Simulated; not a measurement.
Input file for the unnamed code:

Unnamed-code input:
```yaml
crystal:
  lattice:
    - [2.7540907728, 0.0, 0.0]
    - [-1.3770453864, 2.3851125736, 0.0]
    - [0.0, 0.0, 4.3468765998]
  atoms:
    - { symbol: Os, position: [0.3333333333, 0.6666666667, 0.25] }
    - { symbol: Os, position: [0.6666666667, 0.3333333333, 0.75] }
kpoints:
  mp_grid: { grid: [17, 17, 10] }
  band_path:
    path:
      - [[0.0, 0.0, 0.0], [0.5, 0.0, 0.0], [0.3333333333, 0.3333333333, 0.0], [0.0, 0.0, 0.0], [0.0, 0.0, 0.5], [0.5, 0.0, 0.5], [0.3333333333, 0.3333333333, 0.5], [0.0, 0.0, 0.5]]  # Γ-M-K-Γ-A-L-H-A
      - [[0.5, 0.0, 0.5], [0.5, 0.0, 0.0]]  # L-M
      - [[0.3333333333, 0.3333333333, 0.5], [0.3333333333, 0.3333333333, 0.0]]  # H-K
    npoints: 12
basis: { xc_grid: 2 }
hamiltonian:
  xc: pbe
  pseudopotentials: { paw: { folder: ./paw }, kind: paw }
scf:
  n_extra_bands: 8
  convergence: { dr2_threshold: 0.0000000001 }
  occupations: { method: gaussian, width: 0.1 }
checkpoint: { write: metal.run }
output:
  forces: true
  stress: true
  eigenvalues: true
  cutoff_correction: 700 eV
  dos:
    e_range: [-15.0, 12.0]
    de: 0.05
    nscf_kmesh: { grid: [26, 26, 14] }
    projected: { site_lists: { cell: [Os] } }
```

Output (shortened):

```
Pseudopotentials: kind: paw
Pseudopotential: Os, paw, valence charge 16
Functional definition: PBE
Crystal: 2 atoms, lattice volume = 28.554 Å³
Basis set: ecut = 420 eV, 573 PW (Γ), exchange–correlation on 40×40×60 points (8 copies of the dense FFT grid, shifted against one another)
Bands: 24, of which v1, the nominal top of the filled ones, is band 16 counted from 1 (15 counted from 0)
Symmetry: 24 space group operations
Space group: P63/mmc (ITA 194), of the structure as read, at distance tolerance 3.1e-5 Å
k-points: 198 of 2890
Initial density: superposition of atomic densities (chi_scale 0.1, normalization cell)
Initial wavefunctions: pseudopotential atomic-orbital guess
Eigensolver: davidson
Functional: x = pbe(κ = 0.804, μ = 0.2195149727645171), c = pbe(β = 0.06672455060314922)
SCF iter   1: F=—  HF=-22772.153400 eV  |F-HF|=—  |Δ(HF+E_count)|=         —  Δρ=6.01e-2  dr2=8.99e-1  ethr=3.10e-3  ⟨swp⟩=5.1  Hψ=20838  notcnv=0  defer=49
all-band conjugate gradients solve this SCF's bands
preconditioner: auto → none
SCF iter   2: F=—  HF=-22771.943925 eV  |F-HF|=—  |Δ(HF+E_count)|=   2.09e-1  Δρ=3.63e-2  dr2=3.18e-1  ethr=2.81e-3  ⟨swp⟩=2.0  Hψ=7236  notcnv=0  defer=448
SCF iter   3: F=—  HF=-22771.843063 eV  |F-HF|=—  |Δ(HF+E_count)|=   1.01e-1  Δρ=2.08e-3  dr2=7.43e-4  ethr=9.93e-4  ⟨swp⟩=2.0  Hψ=6702  notcnv=0  defer=586
SCF iter   4: F=—  HF=-22771.842538 eV  |F-HF|=—  |Δ(HF+E_count)|=   5.25e-4  Δρ=2.91e-4  dr2=8.24e-6  ethr=2.32e-6  ⟨swp⟩=2.2  Hψ=6922  notcnv=0  defer=584
SCF iter   5: F=—  HF=-22771.842551 eV  |F-HF|=—  |Δ(HF+E_count)|=   1.27e-5  Δρ=5.64e-5  dr2=5.78e-7  ethr=2.58e-8  ⟨swp⟩=2.6  Hψ=7238  notcnv=0  defer=584
SCF iter   6: F=—  HF=-22771.842552 eV  |F-HF|=—  |Δ(HF+E_count)|=   6.44e-7  Δρ=9.58e-6  dr2=1.62e-8  ethr=1.80e-9  ⟨swp⟩=2.5  Hψ=6718  notcnv=0  defer=584
SCF iter   7: F=—  HF=-22771.842552 eV  |F-HF|=—  |Δ(HF+E_count)|=   4.63e-9  Δρ=1.76e-6  dr2=2.78e-10  ethr=5.07e-11  ⟨swp⟩=2.8  Hψ=7382  notcnv=0  defer=584
SCF iter   8: F=-22771.842552 eV  HF=-22771.842552 eV  |F-HF|=1.82e-11  |Δ(HF+E_count)|=  2.11e-10  Δρ=3.11e-7  dr2=1.56e-11  ethr=1.00e-12  ⟨swp⟩=8.8  Hψ=18873  notcnv=0
SCF 1 converged in 8 iterations: F = -22771.842552 eV  dr2 = 1.56e-11
NSCF: frozen V_eff on 111 k-points
NSCF: frozen V_eff on 560 k-points
SCF converged after 8 iterations
Free energy (F): -22771.842552 eV
Harris-Foulkes:  -22771.842552 eV  (|F-HF|=1.82e-11)
Internal energy: -22771.835403 eV  (E = F + TS)
E sigma→0 (E₀):  -22771.838977 eV
Entropy (-TS):   -0.007148 eV (-3.574 meV/atom)
Estimated correction to a cutoff of 700 eV: -0.004736 eV
Fermi energy:    25.434096 eV
--- Per-component energies (eV) ---
  E_band       = -148.327098
  E_kinetic    = 982.680411
  E_local      = -1862.042263  (includes V_loc(G=0)·N_el)
  E_nonlocal   = 391.826595
  E_hartree    = 665.254403
  E_xc         = -467.530603
  E_vxc        = -492.203902  (∫ρ·V_xc dr)
  E_paw        = -18094.076461  (= ΣΔE_a)
  E_vpaw       = -499.097806  (= ΣTr[D̂ρ^β])
  E_aug_tail   = 0.000877  (compensation charges beyond the density's cutoff)
  E_ewald      = -4387.948362
  E_smearing   = -0.007148  (= −TS)
  E_closure    = 0.000000  (closes the sum)
  Σ components = -22771.842552   (vs F -22771.842552, Δ=0.00e0)
  [band-id]    e_kinetic+e_local+e_nonlocal+2·e_hartree+e_vxc+e_vpaw+e_augmentation_tail = -148.327282   (vs E_band -148.327098, Δ=-1.84e-4)
--- Forces (eV/Å), atoms counted from 1 ---
  atom   1  Os     0.00000000     0.00000000     0.00000000
  atom   2  Os     0.00000000     0.00000000     0.00000000
  max |Σ_I F_I| component: 0.00e0 eV/Å
--- Stress (GPa, compression-positive) ---
       -0.003598       0.000000       0.000000
        0.000000      -0.003598       0.000000
        0.000000       0.000000      -0.001908
  P = ⅓ Tr σ = -0.0030 GPa (-0.030 kbar)
  The stress holds the Pulay correction. Without it, at fixed plane waves, as pw.x and ABINIT print it: P = -0.1219 GPa
  The stress includes an estimate of the error left by incomplete SCF convergence (largest component 0.0005 GPa).
--- Band table (eV; the first three rows and the last of 198) ---
  k-point 0: bands = ["-61.2518", "-61.1455", "-21.1655", "-20.2973", "-20.2973", "-20.1294", "-20.1294", "-20.0712", "14.5997", "17.7621", "22.4075", "22.4075", "22.6719", "23.2265", "23.2265", "23.8549", "23.8549", "25.4025", "27.0265", "27.0265", "34.1748", "38.7039", "41.1289", "42.3050"]
  k-point 1: bands = ["-61.2492", "-61.1482", "-21.1402", "-20.2933", "-20.2933", "-20.1335", "-20.1335", "-20.0996", "14.7230", "17.7773", "22.3280", "22.3280", "22.6002", "23.1456", "23.1456", "24.0435", "24.0435", "24.9914", "27.0432", "27.0432", "34.7466", "38.4324", "41.6978", "41.8828"]
  k-point 2: bands = ["-61.2417", "-61.1558", "-21.0663", "-20.2814", "-20.2814", "-20.1815", "-20.1456", "-20.1456", "15.0819", "17.8000", "22.1880", "22.1880", "22.4051", "22.9360", "22.9360", "24.0390", "24.5008", "24.5008", "27.0496", "27.0496", "36.1960", "38.0475", "40.9711", "42.8931"]
  k-point 197: bands = ["-61.1401", "-61.1401", "-20.9513", "-20.9513", "-20.6849", "-20.6849", "-20.2687", "-20.2687", "19.5882", "19.5882", "20.6255", "20.6255", "22.0082", "22.0082", "24.0784", "24.0784", "27.0065", "27.0065", "33.1953", "33.1953", "34.5596", "34.5596", "36.7510", "36.7510"]
  band table: 24 of 24 bands, residual norms ≤ 1.0e-3 eV
```

Cost: around 20 core-seconds (rough) on shared cores.

Space group P6_3/mmc (hcp (Mg type)). The cell was relaxed with PBE under the symmetry of its start. The run is not spin-polarised. Axis ratios of metals converge slowly with the k-mesh, so a and c are less sure than the volume. Scalar-relativistic: spin–orbit coupling is off unless named, which matters more the heavier the elements.

Potentials: the earlier of the program's two PAW sets.

The unnamed code is a plane-wave DFT program.
